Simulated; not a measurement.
Relaxed TiPbO₃ (cubic perovskite):

```
TiPbO3
1.0
    3.96654     0.00000     0.00000
    0.00000     3.96654     0.00000
    0.00000     0.00000     3.96654
Pb Ti O
1 1 3
Direct
  0.00000   0.00000   0.00000
  0.50000   0.50000   0.50000
  0.00000   0.50000   0.50000
  0.50000   0.50000   0.00000
  0.50000   0.00000   0.50000
```

The atoms are displaced by Q × the pattern below (from a DFPT mode at Γ, largest move 1; Q in Å), at fixed cell. It is one choice among 3 degenerate patterns.

```json
[
 {"atom": "Pb1", "x": "0.000", "y": "0.000", "z": "-0.086"},
 {"atom": "Ti2", "x": "0.000", "y": "0.000", "z": "-0.535"},
 {"atom": "O3", "x": "0.000", "y": "0.000", "z": "0.859"},
 {"atom": "O4", "x": "0.000", "y": "0.000", "z": "1.000"},
 {"atom": "O5", "x": "0.000", "y": "0.000", "z": "0.859"}
]
```

Level of theory: PBE (plane waves to 420 eV, PAW, scalar-relativistic). k mesh 8×8×8 (Γ-centred), fixed occupations. Spin-orbit coupling is left out, though Pb is heavy. The PAW data are the program's earlier set. This is a high-temperature form of TiPbO3. TiPbO3 is run without spin polarisation. TiPbO3 was relaxed with its symmetry unable to fall. The zero of ΔE is the undisplaced structure.

Successive frames, forces in eV/Å:

| frame | ΔE (meV/cell) | F on Pb1 | F on Ti2 | F on O3 | F on O4 | F on O5 |
|---|---|---|---|---|---|---|
| Q = 0.029 Å | -3.0 | (0.000, 0.000, -0.071) | (0.000, 0.000, -0.084) | (0.000, 0.000, 0.052) | (0.000, 0.000, 0.051) | (0.000, 0.000, 0.052) |
| Q = 0.000 Å | 0.0 | (0.000, 0.000, 0.000) | (0.000, 0.000, 0.000) | (0.000, 0.000, 0.000) | (0.000, 0.000, 0.000) | (0.000, 0.000, 0.000) |
| Q = -0.029 Å | -3.0 | (0.000, 0.000, 0.071) | (0.000, 0.000, 0.084) | (0.000, 0.000, -0.052) | (0.000, 0.000, -0.051) | (0.000, 0.000, -0.052) |

Task: What are the energy and the forces in the next frame, Q = -0.059 Å?

Result: ΔE (meV/cell) = -9.9.

| atom | Fx | Fy | Fz |
|---|---|---|---|
| Pb1 | 0.000 | 0.000 | 0.147 |
| Ti2 | 0.000 | 0.000 | 0.076 |
| O3 | 0.000 | 0.000 | -0.096 |
| O4 | 0.000 | 0.000 | -0.031 |
| O5 | 0.000 | 0.000 | -0.096 |

(For displaced atoms, the force is minus the slope of the energy, and its curvature is a force constant, which sets phonon frequencies.)
